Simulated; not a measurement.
Starting cell, hypothetical W2N (space group P4/mmm):

```
CELL_PARAMETERS angstrom
      2.94052     0.00000     0.00000
      0.00000     2.94052     0.00000
      0.00000     0.00000     8.25832
ATOMIC_POSITIONS crystal
  W  0.00000 0.00000 0.00000
  W  0.00000 0.00000 0.50000
  W  0.50000 0.50000 0.25000
  W  0.50000 0.50000 0.75000
  N  0.50000 0.50000 0.00000
  N  0.50000 0.50000 0.50000
```

The atoms are displaced by Q × the pattern below (from a DFPT mode at Z = (0.0, 0.0, 0.5), largest move 1; Q in Å), at fixed cell. (q is in reciprocal vectors of the primitive cell; the cell shown is doubled to hold the pattern.)

```csv
atom,x,y,z
W1,0.000,0.000,-0.007
W2,0.000,0.000,0.007
N5,0.000,0.000,-1.000
N6,0.000,0.000,1.000
```

Atoms not listed stay in place.

All values below come from LDA (plane waves to 420 eV, PAW, scalar-relativistic). k mesh 16×16×6 (Γ-centred), Fermi-Dirac smearing 0.05 eV. With partly filled bands, energies and forces of such displacements shift with the k mesh and the smearing. Spin-orbit coupling is left out, though W is heavy. The relaxation of W2N began in P4/nmm and ended in this group. W2N is run without spin polarisation. W2N was placed on the given prototype; in this space group it isn't among the measured cells at hand, so it is a hypothetical phase, unless it forms under other conditions. W2N was relaxed with its symmetry unable to fall.

```csv
Q (Å),−dE/dQ from forces (eV/Å)
-0.280,18.256
-0.233,14.228
-0.187,10.769
-0.140,7.719
-0.093,4.973
-0.047,2.435
0.000,0.000
0.047,-2.435
0.093,-4.973
0.140,-7.719
0.187,-10.769
0.233,-14.228
0.280,-18.256
```

Task: What harmonic wavenumber does the curvature at Q = 0 give?

Result: 709 cm⁻¹. E″ = 51.82 eV/Å², M = Σ mᵢ|uᵢ|² = 28.0 u, ν̃ = 521.5·√(|E″|/M).

(For displaced atoms, the force is minus the slope of the energy, and its curvature is a force constant, which sets phonon frequencies.)
